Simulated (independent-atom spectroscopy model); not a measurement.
Simulated ion backscattering from a thin film (Rutherford cross sections with L'Ecuyer screening, mean atomic weights, no energy loss or resonances); ideal resolution, and atoms about as light as the ion give no peak. Conditions: 3 MeV ⁷Li ions, scattering angle 160°.

Q: Which composition gives this spectrum?

| energy (keV) | relative intensity |
| --- | --- |
| 482 | 9.6 |
| 1510 | 31.9 |
| 1823 | 34.1 |
| 2484 | 100.0 |

In this model the signal per atom, relative to the largest, is 0.0121 for the peak at 482, 0.106 for the peak at 1510, 0.170 for the peak at 1823, 1.00 for the peak at 2484.

A. CaNdMn₂O₆
B. CaNd₃Mn₄O₁₂
C. Ca₃NdMn₂O₈
D. Ca₃NdMn₄O₁₂

A: C. Assignments: 482 O, 1510 Ca, 1823 Mn, 2484 Nd. Intensity over signal per atom gives O 9.6/0.0121 ≈ 800, Ca 31.9/0.106 ≈ 300, Mn 34.1/0.170 ≈ 200, Nd 100.0/1.00 ≈ 100, in the ratio 8 : 3 : 2 : 1.
